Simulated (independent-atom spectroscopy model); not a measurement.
# X-ray reflectivity of MgF₂ / CoSi₂ / SrTiO₃

Model calculation of the specular X-ray reflectivity by Parratt recursion with Névot-Croce roughness and Henke factors; no beam divergence or background; θ is the grazing angle of incidence, not 2θ. Photon energy 8047.8 eV; layers from the top.

```tsv
layer	density (g/cm³)	thickness (nm)	roughness of its top (nm)
MgF₂	3.05	50.9	0.68
CoSi₂	4.66	40.7	1
SrTiO₃	5.12	substrate	0.38
```

| θ (°) | log₁₀ R |
| --- | --- |
| 0.06 | 0.00 |
| 0.07 | 0.00 |
| 0.08 | 0.00 |
| 0.09 | 0.00 |
| 0.1 | 0.00 |
| 0.11 | 0.00 |
| 0.12 | 0.00 |
| 0.13 | -0.01 |
| 0.14 | -0.01 |
| 0.15 | -0.01 |
| 0.16 | -0.01 |
| 0.17 | -0.01 |
| 0.18 | -0.01 |
| 0.19 | -0.01 |
| 0.2 | -0.01 |
| 0.21 | -0.01 |
| 0.22 | -0.02 |
| 0.23 | -0.02 |
| 0.24 | -0.03 |
| 0.25 | -0.06 |
| 0.26 | -1.37 |
| 0.27 | -0.15 |
| 0.28 | -0.27 |
| 0.29 | -1.02 |
| 0.3 | -0.48 |
| 0.31 | -0.53 |
| 0.32 | -0.87 |
| 0.33 | -2.30 |
| 0.34 | -1.93 |
| 0.35 | -1.32 |
| 0.36 | -1.11 |
| 0.37 | -1.22 |
| 0.38 | -1.65 |
| 0.39 | -2.36 |
| 0.4 | -2.41 |
| 0.41 | -2.01 |
| 0.42 | -1.69 |
| 0.43 | -1.59 |
| 0.44 | -1.73 |
| 0.45 | -2.14 |
| 0.46 | -2.74 |
| 0.47 | -2.64 |
| 0.48 | -2.38 |
| 0.49 | -2.18 |
| 0.5 | -2.03 |
| 0.51 | -2.03 |
| 0.52 | -2.26 |
| 0.53 | -2.78 |
| 0.54 | -3.16 |
| 0.55 | -2.75 |

The reflectivity stays below one half from 0.29° on. Away from its ends the grid shows 6 minima deeper than 0.02 in log₁₀ R, and log₁₀ R is -2.8 at 0.55°.
